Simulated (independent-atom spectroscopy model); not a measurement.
Simulated for a thin foil from relativistic binary-encounter-Bethe cross sections with tabulated yields, Coster-Kronig feeding and branching; no absorption or detector response. Only a fixed set of main lines is modelled (Kα, Kβ; from Sc Lℓ, Lη, Lα, Lβ1-4,6,15, Lγ1-3; from Gd Mα and Mβ, which are rough), and Siegbahn partners within 80 eV are merged at their weighted mean. Lines under 0.5 % are left out. Conditions: 200 keV beam, spectrum up to 20 keV.

Q: Which composition gives this spectrum?

```
energy (keV)  relative intensity
       0.525               100.0
       0.556                 4.8
       0.568                 1.4
       0.637                36.2
       0.648                11.2
       0.720                 2.2
       1.120                 2.5
       1.155                0.96
       1.282                54.8
       1.317                23.2
       1.384                 3.2
       5.895                57.2
       6.490                 7.7
      10.532                44.9
      11.724                 6.6
```

In this model the signal per atom, relative to the largest, is 0.499 for the peak at 0.525, 1.00 for the peak at 5.895, 0.957 for the peak at 1.282.

A. MnAs₂O₆
B. Mn₂As₂O₇
C. MnAs₂O₄
D. Mn₂As₂O₃

A: B. Assignments: 0.525 O Kα1,2, 0.556 Mn Lℓ, 0.568 Mn Lη, 0.637 Mn Lα1,2, 0.648 Mn Lβ1, 0.720 Mn Lβ3,4, 1.120 As Lℓ, 1.155 As Lη, 1.282 As Lα1,2, 1.317 As Lβ1, 1.384 As Lβ3,4, 5.895 Mn Kα1,2, 6.490 Mn Kβ1,3, 10.532 As Kα1,2, 11.724 As Kβ1,3. Intensity over signal per atom gives O 100.0/0.499 ≈ 200, Mn 57.2/1.00 ≈ 57, As 54.8/0.957 ≈ 57, in the ratio 7 : 2 : 2.
